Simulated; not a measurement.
According to plane-wave PAW r²SCAN+D4, Be4H in the trigonal phase (P-3m1; Be on 2d, Be on 2d, H on 1b) relaxes to a = 2.223 Å, c = 8.427 Å. Be on the 2d site farther from the H layer (z = 0.108) has 12 nearest neighbours from 2.22 Å (anticuboctahedral). Its formation energy from the elements is 0.26 eV/atom, with no fitted shifts.

Electronic character: metallic (no gap).

The start of the workflow was typed in or built on a structure type; neither database checked (COD, Materials Project) lists it. Whether it is the stable phase at ambient conditions was not checked. Symmetry was held in the r²SCAN+D4 relaxation; whether a distortion lowers the energy is not shown. Its formation energy is positive at this level, so the cell may be metastable or incomplete. The references are the lowest solids computed at this level, not always the standard phases (solids in place of the gases).

Potentials: the earlier of the program's two PAW sets. The files were generated under PBE; for other functionals the program regenerates the frozen cores, and for LDA and PBEsol the local potential too.
